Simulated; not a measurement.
**NbN, first-principles data**

NbN:
```xyz
2
Lattice="2.9613 0.0000 0.0000 -1.4806 2.5645 0.0000 0.0000 0.0000 2.8824" Properties=species:S:1:pos:R:3 pbc="T T T"
Nb     1.4806     0.8548     1.4412
N      0.0000     1.7097     0.0000
```

Space group P-6m2 (No. 187); conventional cell a = b = 2.9613 Å, c = 2.8824 Å, α = β = 90.00°, γ = 120.00°.

Method: PBE in a plane-wave PAW code. The cell and atoms are relaxed at this level. Other levels are named where they apply.

Cell and energy:

Volume per atom: 10.94 Å³
Density: 8.11 g/cm³
Formation energy from the elements (no fitted shifts): -1.13 eV/atom

Electronic structure:

Electronic character: metallic (no gap)
Density of states at the Fermi level: 0.10 states/eV per atom (mean over ±0.08 eV)
Gap with spin–orbit coupling: none (metallic)

Mechanics:

- Bulk modulus (Birch–Murnaghan fit): 311 GPa
- Pressure derivative B′: 4.3
- Elastic constants (relaxed ions, GPa): C11 = 567, C12 = 201, C13 = 132, C33 = 760, C44 = 213
- Mechanical stability: stable (all eigenvalues of C positive)
- Hill bulk and shear moduli: 313 and 214 GPa
- Young's modulus: 522 GPa
- Poisson's ratio: 0.22
- Debye temperature from the elastic constants: 762 K

Phonons:

* **Highest zone-centre frequency**: 520 cm⁻¹
* **Zone-centre stability**: no imaginary mode at Γ

Charges:

- Bader charges: Nb +1.53, N -1.53 e

The workflow started from a Materials Project entry (that database holds measured and hypothetical structures alike); the Crystallography Open Database files this formula in space group No. 187, but the cells were not matched. It is not the phase usual at ambient conditions (space group No. 225). The PBE relaxation kept the symmetry of its start. The run is not spin-polarised. As this level gives no gap, shear constants depend on the k-mesh and smearing (Fermi–Dirac, 0.1 eV here). As this level gives no gap, phonon frequencies hold no LO–TO term and depend on the k-mesh and smearing (Fermi–Dirac, 0.1 eV here). The references are the lowest solids computed at this level, not always the standard phases (solids in place of the gases). Spin–orbit coupling is left out wherever it is not named.

Potentials: the later of the program's two PAW sets.
